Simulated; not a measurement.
IrW:
```
IrW
1.0
    2.74779     0.00000     0.00000
    0.00000     2.74779     0.00000
    0.00000     0.00000     3.89790
Ir W
1 1
Direct
  0.00000   0.00000   0.00000
  0.50000   0.50000   0.50000
```

Relaxed with PBEsol. Special points in fractions of this cell's reciprocal vectors: Γ (0.000, 0.000, 0.000); X (0.000, 0.500, 0.000); M (0.500, 0.500, 0.000); Z (0.000, 0.000, 0.500); R (0.000, 0.500, 0.500); A (0.500, 0.500, 0.500).

Q: List the band energies nearest the Fermi level at these points for PBEsol in a plane-wave PAW code.

A: In eV from the Fermi level; about four levels below and three above (degenerate sets whole), none deeper than 8.9 eV; … stands for higher levels left out; points with the same levels are listed once.

```csv
k,below,above
Γ,-2.68 -2.68 -2.14 -0.20,0.63 2.51 …
X,-3.04 -2.58 -2.06 -1.12,0.53 2.19 3.12
M,-7.09 -6.98 -6.30 -6.30,1.69 1.97 2.55 2.55
Z,-2.73 -1.53 -1.53 -0.61,0.04 1.30 1.30
R,-2.95 -2.65 -1.71 -0.19,0.30 1.81 3.08
A,-4.20 -4.20 -2.99 -2.99 -1.69,1.19 1.70 6.29
```

Space group P4/mmm (L1₀ or tetragonal B2). The start of the workflow was typed in or built on a structure type; neither database checked (COD, Materials Project) lists it. COD files the formula under space group No. 51, so this cell is another polymorph or a model. Its standing as an ambient phase is unchecked. The cell was relaxed with PBEsol under the symmetry of its start; of distortions, only those at the zone centre were tested. The run is not spin-polarised. Spin–orbit coupling is left out wherever it is not named.

Potentials: the earlier of the program's two PAW sets. The files were generated under PBE; for other functionals the program regenerates the frozen cores, and for LDA and PBEsol the local potential too.
